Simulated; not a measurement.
Al₂Au:
Space group Fm-3m (No. 225); a = 6.0020 Å, b = 6.0020 Å, c = 6.0020 Å, α = 90.00°, β = 90.00°, γ = 90.00°

```
atom  site  symmetry       x       y       z
----  ----  --------  ------  ------  ------
Al      8c      -43m  0.2500  0.2500  0.2500
Au      4a      m-3m  0.0000  0.0000  0.0000
```
(The calculation used a cell of 3 atoms; values per cell refer to that cell.)

Relaxed with PBEsol.

### Question
Decompose the optical modes at the zone centre into irreducible representations, and say which are infrared and Raman allowed.

### Answer
Point group m-3m: Γ_opt = T1u + T2g. Infrared: T1u. Raman: T2g.

### Question
Assign frequencies (DFPT, plane-wave PAW PBEsol).

### Answer
T1u 229, T2g 263 cm⁻¹.

The cell was relaxed with PBEsol under the symmetry of its start; of distortions, only those at the zone centre were tested. As this level gives no gap, phonon frequencies hold no LO–TO term and depend on the k-mesh and smearing (Fermi–Dirac, 0.1 eV here). Scalar-relativistic: spin–orbit coupling is off unless named, which matters more the heavier the elements.

Potentials: the earlier of the program's two PAW sets. The files were generated under PBE; for other functionals the program regenerates the frozen cores, and for LDA and PBEsol the local potential too.
